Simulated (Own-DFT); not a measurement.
# Energy and forces against displacement in twinned zincblende GaAs, 48 atoms (As24Ga24)

These are calculations, not measurements. They come from Own-DFT, an in-house plane-wave density functional program, since retired, whose code no person has reviewed. Each row is one single-point run on a periodic cell that was not relaxed, without spin or spin-orbit coupling.

Settings of every run: PBE; PseudoDojo norm-conserving scalar-relativistic files; cutoff 42 hartree; 4 x 4 x 2 k mesh centred on Gamma; Fermi-Dirac smearing of 0.1 eV.

Known limits: forces on such cells moved up to 12 meV/angstrom on a denser k mesh; stress not checked against mesh or cutoff.

Cell vectors in Å: (5.653, -5.653, 0.000); (0.000, 5.653, -5.653); (11.307, 11.307, 11.307). In each run every atom was moved at random and independently from its ideal site; u is the rms move along one axis. E is the free energy for each atom above the fitted value at u = 0, and F the rms of the force components.

| run | u (Å) | E (meV/atom) | F (eV/Å) | largest force (eV/Å) | P (GPa) |
|---|---|---|---|---|---|
| 1 | 0.0285 | 13.6 | 0.383 | 1.27 | 3.57 |
| 2 | 0.0300 | 14.8 | 0.392 | 1.49 | 3.58 |
| 3 | 0.0302 | 15.0 | 0.405 | 1.48 | 3.58 |
| 4 | 0.0590 | ? | ? | ? | ? |
| 5 | 0.0607 | 55.3 | 0.773 | 2.56 | 4.15 |
| 6 | 0.0632 | 69.9 | 0.967 | 4.61 | 4.35 |
| 7 | 0.0965 | 156.2 | 1.455 | 5.33 | 5.53 |
| 8 | 0.1126 | 192.6 | 1.633 | 6.15 | 6.18 |

## Worked fit

For small independent moves the energy grows as E = (3/2) K u², with K the mean stiffness felt by one atom. The runs with u up to 0.11 Å give K = 11.0 ± 0.4 eV/Å², with residuals divided by u² + 0.0006 Å², since the noise grows with the moves. The scatter is 2.5 meV/atom at u = 0.05 Å. The forces follow F = G u with G = 13.9 eV/Å²; no force at u = 0 is resolved. G exceeds K because the moves of its neighbours add to the force on an atom, and stiffness differs between atoms. The pressure follows P = 3.37 + 231 u² GPa: at fixed volume, shortened bonds push harder than stretched ones pull.

## Withheld run

Question: what energy and rms force should run 4 give?

The fit gives 57 ± 4 meV/atom and about 0.82 eV/Å. The calculation gave 54.1 meV/atom and 0.806 eV/Å.
